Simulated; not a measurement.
AlAs:
```yaml
crystal:
  lattice:
    - [4.00387, 0.00000, 0.00000]
    - [-2.00194, 3.46746, 0.00000]
    - [0.00000, 0.00000, 6.57922]
  atoms:
    - { symbol: Al, position: [0.33333, 0.66667, 0.00073] }
    - { symbol: Al, position: [0.66667, 0.33333, 0.50073] }
    - { symbol: As, position: [0.33333, 0.66667, 0.37527] }
    - { symbol: As, position: [0.66667, 0.33333, 0.87527] }
```

Relaxed with PBEsol. Special points in fractions of this cell's reciprocal vectors: Γ (0.000, 0.000, 0.000); M (0.500, 0.000, 0.000); K (0.333, 0.333, 0.000); A (0.000, 0.000, 0.500); L (0.500, 0.000, 0.500); H (0.333, 0.333, 0.500).

Question: List the band energies nearest the valence-band maximum at these points for PBEsol in a plane-wave PAW code.

Answer: In eV from the valence-band maximum; about four levels below and three above (degenerate sets whole), none deeper than 8.9 eV; points with the same levels are listed once.

| k | below | above |
|---|---|---|
| Γ | -0.97 -0.97 -0.13 0.00 0.00 | 1.72 1.92 3.95 3.95 |
| M | -3.57 -2.25 -2.09 -0.91 | 1.66 2.97 3.72 |
| K | -4.10 -2.65 -2.65 -2.48 | 2.08 5.82 5.82 |
| A | -0.54 -0.54 -0.54 -0.54 | 2.49 2.49 4.53 4.53 4.53 4.53 |
| L | -1.75 -1.75 -1.69 -1.69 | 1.86 1.86 3.06 3.06 |
| H | -3.46 -3.46 -1.31 -1.31 | 2.64 2.64 4.50 4.50 |

Space group P6_3mc (wurtzite). The first step of the workflow began from a Materials Project structure, measured or hypothetical; the Crystallography Open Database copy checked does not list it. It is not the phase usual at ambient conditions (space group No. 216). Symmetry was held in the PBEsol relaxation; its stability against distortions is not shown here. Scalar-relativistic: spin–orbit coupling is off unless named, which matters more the heavier the elements.

Potentials: the later of the program's two PAW sets.
